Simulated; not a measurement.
Problem. ZnCl2 in space group P4_2/nmc (No. 137; Zn on 2a, Cl on 4d) is relaxed with the unnamed program at the PBE level (PAW). What lattice parameters of the conventional cell result?

Solution. a = 3.729 Å, c = 12.569 Å.

Problem. Give the free coordinates with the occupied sites.

Solution. In one choice of origin and axes:

```tsv
atom	site	symmetry	x	y	z
Zn	2a	-4m2	0.0000	0.0000	0.0000
Cl	4d	2mm.	0.5000	0.0000	0.1079
```

Problem. Is it a metal or does it have a gap at this level?

Solution. A gap of 3.93 eV, direct.

The first step of the workflow began from a Materials Project structure, measured or hypothetical; the Crystallography Open Database files this formula in space group No. 137, but the cells were not matched. Its standing as an ambient phase is unchecked. The cell was relaxed with PBE under the symmetry of its start; whether a distortion lowers the energy is not shown. The volume lies over 15 % above that of the usual cell of this phase: another minimum, or an error of the functional. A crystal of weakly bound layers computed without a dispersion correction: the cell and the soft elastic constants depend strongly on that.

Potentials: the later of the program's two PAW sets.
